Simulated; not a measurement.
Values for one crystal, relaxed and computed with LDA (plane waves, PAW); other levels are named.

Volume per atom: 25.67 Å³
Band gap: 0.16 eV (indirect)
Smallest direct gap on the standard path: 2.54 eV
Young's modulus: 45.2 GPa
Debye temperature from the elastic constants: 168 K
Formation energy from the elements (no fitted shifts): -0.11 eV/atom
Highest zone-centre frequency (without LO–TO term): 74 cm^-1

Task: Which compound is it?
A. In2O3, La2O3 or Ni2Al3 type
B. AgI, rock salt
C. CuI, P4/nmm (Cu on 2b, I on 2c)
D. NaCl, rock salt

Result: B, AgI, rock salt

Space group Fm-3m (rock salt). This is a known high-pressure phase of the composition, computed here at zero pressure and temperature. Symmetry was held in the LDA relaxation; phonons show weakly imaginary modes. The run is not spin-polarised. The references are the lowest solids computed at this level, not always the standard phases. Scalar-relativistic: spin–orbit coupling is off unless named, which matters more the heavier the elements.

Potentials: the earlier of the program's two PAW sets. The files were generated under PBE; for other functionals the program regenerates the frozen cores, and for LDA and PBEsol the local potential too.
